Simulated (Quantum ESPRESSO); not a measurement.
**Band energies of InGaP₂**

```
CELL_PARAMETERS angstrom
      2.00134     1.15548     6.55645
     -2.00134     1.15548     6.55645
      0.00000    -2.31095     6.55645
ATOMIC_POSITIONS crystal
  P  0.88062 0.88062 0.88062
  P  0.37005 0.37005 0.37005
  Ga 0.00001 0.00001 0.00001
  In 0.49934 0.49934 0.49934
```

norm-conserving PBE (stringent potentials; Quantum ESPRESSO, 114 Ry, scalar-relativistic); path ΓLB1,BZΓX,QFP1Z,LP; energies in eV from the valence-band maximum.

| k (1/Å) | point | band 22 | band 23 | band 24 | band 25 | band 26 | band 27 | band 28 | band 29 |
|---|---|---|---|---|---|---|---|---|---|
| 0.00 | Γ | -1.25 | -1.25 | -0.21 | 0.00 | 0.00 | 0.72 | 1.73 | 3.78 |
| 0.46 |  | -3.65 | -2.99 | -1.83 | -1.13 | -0.97 | 2.25 | 3.06 | 3.49 |
| 0.92 | L | -5.45 | -3.15 | -3.02 | -2.25 | -1.66 | 1.96 | 2.88 | 4.40 |
| 1.51 | B1 | -5.69 | -3.70 | -3.39 | -2.18 | -1.95 | 2.58 | 2.70 | 4.76 |
| 1.51 | B | -5.69 | -3.70 | -3.39 | -2.18 | -1.95 | 2.58 | 2.70 | 4.76 |
| 1.84 |  | -5.01 | -2.85 | -2.58 | -1.94 | -1.79 | 2.30 | 2.75 | 3.74 |
| 2.38 |  | -3.65 | -1.34 | -1.15 | -0.58 | -0.41 | 1.51 | 2.70 | 4.07 |
| 2.49 | Z | -3.64 | -1.04 | -1.04 | -0.39 | -0.39 | 1.22 | 2.46 | 4.26 |
| 2.85 |  | -1.22 | -1.22 | -0.77 | -0.05 | -0.05 | 0.96 | 1.94 | 3.86 |
| 2.97 | Γ | -1.25 | -1.25 | -0.21 | 0.00 | 0.00 | 0.72 | 1.73 | 3.78 |
| 3.36 |  | -3.26 | -2.52 | -1.96 | -1.21 | -0.35 | 2.37 | 3.19 | 3.87 |
| 3.75 |  | -5.05 | -3.39 | -3.31 | -3.05 | -1.20 | 2.94 | 4.28 | 4.38 |
| 4.05 | X | -5.68 | -3.83 | -3.32 | -2.29 | -1.93 | 2.35 | 3.54 | 4.16 |
| 4.05 | Q | -5.68 | -3.83 | -3.32 | -2.29 | -1.93 | 2.35 | 3.54 | 4.16 |
| 4.17 |  | -5.78 | -3.68 | -2.83 | -2.26 | -1.77 | 2.09 | 3.06 | 3.96 |
| 4.54 | F | -5.97 | -2.64 | -2.60 | -1.17 | -1.05 | 1.28 | 1.65 | 2.01 |
| 4.54 | P1 | -5.80 | -2.69 | -2.56 | -1.79 | -1.18 | 1.55 | 2.04 | 2.36 |
| 4.96 |  | -4.07 | -2.55 | -1.89 | -1.87 | -0.72 | 2.10 | 3.07 | 3.28 |
| 5.30 |  | -3.65 | -1.24 | -1.10 | -0.52 | -0.39 | 1.40 | 2.62 | 4.13 |
| 5.39 | Z | -3.64 | -1.04 | -1.04 | -0.39 | -0.39 | 1.22 | 2.46 | 4.26 |
| 5.39 | L | -5.45 | -3.15 | -3.02 | -2.25 | -1.66 | 1.96 | 2.88 | 4.40 |
| 5.71 | P | -5.80 | -2.69 | -2.56 | -1.79 | -1.18 | 1.55 | 2.04 | 2.36 |

The PBE gap is direct, 0.72 eV at Γ.

Spin-orbit splittings are left out.

Geometry relaxed with PBEsol.

The structure is a Materials Project entry; no match was found in the copy of COD used, and its stability was not checked.
